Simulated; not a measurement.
Input file for the program:

Input:
```yaml
crystal:
  lattice:
    - [3.8209077436, 0.0, 0.0]
    - [-1.9104538718, 3.3090031715, 0.0]
    - [0.0, 0.0, 8.6329240213]
  atoms:
    - { symbol: Al, position: [0.0, 0.4998223227, 0.6666666667] }
    - { symbol: Al, position: [0.5001776773, 0.5001776773, 0.0] }
    - { symbol: Al, position: [0.4998223227, 0.0, 0.3333333333] }
    - { symbol: P, position: [0.0, 0.4998858978, 0.1666666667] }
    - { symbol: P, position: [0.5001141022, 0.5001141022, 0.5] }
    - { symbol: P, position: [0.4998858978, 0.0, 0.8333333333] }
kpoints:
  mp_grid: { grid: [7, 7, 3] }
basis: { xc_grid: 2 }
hamiltonian:
  xc: pbesol
  pseudopotentials: { paw: { folder: ./paw }, kind: paw }
scf:
  occupations: { method: fixed }
output:
  optics: { e_range: [0.0, 15.0], de: 0.05, sigma: 0.1, bands: { spectra_wanted_up_to: 12 eV } }
```

Output (shortened):

```
output.optics: the spectra are integrated over the Brillouin zone by k·p interpolation around the k-points, where levels, occupations, output.optics.sigma and …
Pseudopotential: Al, paw, valence charge 3
Pseudopotential: P, paw, valence charge 5
Functional definition: PBEsol
Crystal: 6 atoms, lattice volume = 109.149 Å³
Basis set: ecut = 420 eV, 2129 PW (Γ), exchange–correlation on 54×54×120 points (8 copies of the dense FFT grid, shifted against one another)
Bands: 18, of which v1, the nominal top of the filled ones, is band 12 counted from 1 (11 counted from 0)
Symmetry: 6 space group operations
Space group: P3121 (ITA 152), of the structure as read, at distance tolerance 4.8e-5 Å
k-points: 20 of 147 (time reversal used)
SCF iter   1: F=—  HF=-3796.940812 eV  |F-HF|=—  |Δ(HF+E_count)|=         —  Δρ=4.31e-2  dr2=2.43e0  ethr=3.10e-3  ⟨swp⟩=6.3  Hψ=2032  notcnv=0  defer=56
preconditioner: auto → Resta (q_TF=auto, 2.120 Å⁻¹)
SCF iter   2: F=—  HF=-3796.355983 eV  |F-HF|=—  |Δ(HF+E_count)|=   5.85e-1  Δρ=2.34e-2  dr2=5.83e-1  ethr=3.10e-3  ⟨swp⟩=3.0  Hψ=787  notcnv=0  defer=72
SCF iter   3: F=—  HF=-3796.186192 eV  |F-HF|=—  |Δ(HF+E_count)|=   1.70e-1  Δρ=3.36e-3  dr2=1.03e-2  ethr=2.43e-3  ⟨swp⟩=2.5  Hψ=560  notcnv=0  defer=76
SCF iter   4: F=—  HF=-3796.185223 eV  |F-HF|=—  |Δ(HF+E_count)|=   9.70e-4  Δρ=4.37e-4  dr2=1.18e-4  ethr=4.27e-5  ⟨swp⟩=3.8  Hψ=598  notcnv=0  defer=80
SCF iter   5: F=—  HF=-3796.185301 eV  |F-HF|=—  |Δ(HF+E_count)|=   7.88e-5  Δρ=4.15e-5  dr2=1.62e-6  ethr=4.93e-7  ⟨swp⟩=2.8  Hψ=544  notcnv=0  defer=80
SCF iter   6: F=—  HF=-3796.185309 eV  |F-HF|=—  |Δ(HF+E_count)|=   7.77e-6  Δρ=4.17e-6  dr2=2.41e-8  ethr=6.76e-9  ⟨swp⟩=2.4  Hψ=557  notcnv=0  defer=79
SCF iter   7: F=—  HF=-3796.185309 eV  |F-HF|=—  |Δ(HF+E_count)|=   1.71e-9  Δρ=5.41e-7  dr2=2.73e-10  ethr=1.00e-10  ⟨swp⟩=2.4  Hψ=569  notcnv=0  defer=79
SCF iter   8: F=—  HF=-3796.185309 eV  |F-HF|=—  |Δ(HF+E_count)|=  5.64e-11  Δρ=9.66e-8  dr2=1.21e-11  ethr=1.00e-12  ⟨swp⟩=13.1  Hψ=2558  notcnv=0
SCF iter   9: F=-3796.185309 eV  HF=-3796.185309 eV  |F-HF|=0.00e0  |Δ(HF+E_count)|=  4.18e-11  Δρ=1.27e-8  dr2=1.89e-13  ethr=1.00e-12  ⟨swp⟩=2.0  Hψ=680  notcnv=0
SCF 1 converged in 9 iterations: F = -3796.185309 eV  dr2 = 1.89e-13
NSCF: frozen V_eff on 20 k-points
Optics k sum: 0 of 20 k-points
Optics k sum: 1 of 20 k-points
Optics k sum: 2 of 20 k-points
Optics k sum: 3 of 20 k-points
Optics k sum: 4 of 20 k-points
Optics k sum: 5 of 20 k-points
Optics k sum: 6 of 20 k-points
Optics k sum: 7 of 20 k-points
Optics k sum: 8 of 20 k-points
Optics k sum: 9 of 20 k-points
Optics k sum: 10 of 20 k-points
Optics k sum: 11 of 20 k-points
Optics k sum: 12 of 20 k-points
Optics k sum: 13 of 20 k-points
Optics k sum: 14 of 20 k-points
Optics k sum: 15 of 20 k-points
Optics k sum: 16 of 20 k-points
Optics k sum: 17 of 20 k-points
Optics k sum: 18 of 20 k-points
Optics k sum: 19 of 20 k-points
Optics k sum: 20 of 20 k-points
Optics k sum: 0 of 20 k-points
Optics k sum: 1 of 20 k-points
Optics k sum: 2 of 20 k-points
Optics k sum: 3 of 20 k-points
Optics k sum: 4 of 20 k-points
Optics k sum: 5 of 20 k-points
Optics k sum: 6 of 20 k-points
Optics k sum: 7 of 20 k-points
Optics k sum: 8 of 20 k-points
Optics k sum: 9 of 20 k-points
Optics k sum: 10 of 20 k-points
Optics k sum: 11 of 20 k-points
Optics k sum: 12 of 20 k-points
Optics k sum: 13 of 20 k-points
Optics k sum: 14 of 20 k-points
Optics k sum: 15 of 20 k-points
Optics k sum: 16 of 20 k-points
Optics k sum: 17 of 20 k-points
Optics k sum: 18 of 20 k-points
Optics k sum: 19 of 20 k-points
Optics k sum: 20 of 20 k-points
NSCF: frozen V_eff on 1 k-points
NSCF: frozen V_eff on 1 k-points
NSCF: frozen V_eff on 1 k-points
NSCF: frozen V_eff on 1 k-points
NSCF: frozen V_eff on 1 k-points
output.optics: what the bands over the 38 summed would add to eps1, eps2 and the energy-loss function is held between a lower and an upper bound (9 Lanczos …
SCF converged after 9 iterations
Free energy (F): -3796.185309 eV
Harris-Foulkes:  -3796.185309 eV  (|F-HF|=0.00e0)
Internal energy: -3796.185309 eV  (E = F + TS)
E sigma→0 (E₀):  -3796.185309 eV
Fermi energy:    6.763735 eV
--- Per-component energies (eV) ---
  E_band       = 41.050893
  E_kinetic    = 275.722964
  E_local      = -167.448376  (includes V_loc(G=0)·N_el)
  E_nonlocal   = 127.990226
  E_hartree    = 55.385728
  E_xc         = -329.641820
  E_vxc        = -272.501660  (∫ρ·V_xc dr)
  E_paw        = -2999.962995  (= ΣΔE_a)
  E_vpaw       = -33.483711  (= ΣTr[D̂ρ^β])
  E_aug_tail   = -0.000008  (compensation charges beyond the density's cutoff)
  E_ewald      = -758.426734
  E_core_change = 0.195706  (= ΣΔE_core)
  E_smearing   =  0.000000  (= −TS)
  E_closure    = 0.000000  (closes the sum)
  Σ components = -3796.185309   (vs F -3796.185309, Δ=0.00e0)
  [band-id]    e_kinetic+e_local+e_nonlocal+2·e_hartree+e_vxc+e_vpaw+e_augmentation_tail = 41.050890   (vs E_band 41.050893, Δ=-3.05e-6)
--- Band table (eV; the first three rows and the last of 20) ---
  k-point 0: bands = ["-5.8239", "-4.2395", "-4.2395", "1.8098", "1.8098", "4.4598", "5.6151", "5.6151", "6.3995", "6.3995", "6.7220", "6.7637", "8.8042", "8.8042", "8.9448", "11.1320", "11.1320", "11.2763"]
  k-point 1: bands = ["-5.6362", "-5.0872", "-3.3584", "0.3226", "3.7691", "4.6073", "5.0255", "5.6840", "6.1119", "6.3552", "6.5096", "6.6520", "8.5833", "9.3157", "9.5043", "10.5340", "10.9657", "11.6090"]
  k-point 2: bands = ["-5.6055", "-4.0616", "-4.0519", "1.7573", "1.9548", "3.7849", "4.4767", "4.9287", "5.4684", "5.9207", "6.1781", "6.5750", "9.4335", "9.5375", "10.1552", "10.2064", "10.9105", "10.9609"]
  k-point 19: bands = ["-3.6464", "-3.2799", "-2.8523", "0.2804", "1.0468", "1.8957", "2.2904", "2.7820", "3.2119", "4.1581", "4.3276", "5.6349", "8.7637", "9.3872", "10.4703", "10.6669", "11.0552", "12.0093"]
```

Cost: about 70 core-seconds (a rough figure) on shared cores.

Space group P6_422. The start of the workflow was typed in or built on a structure type; neither database checked (COD, Materials Project) lists it. It is not the phase usual at ambient conditions (space group No. 216). The PBEsol relaxation kept the symmetry of its start; of distortions, only those at the zone centre were tested. Point labels and valley counts follow the cell and symmetry of the run, lower than the named group.

Potentials: the earlier of the program's two PAW sets. The files were generated under PBE; for other functionals the program regenerates the frozen cores, and for LDA and PBEsol the local potential too.

The program is a plane-wave DFT code.
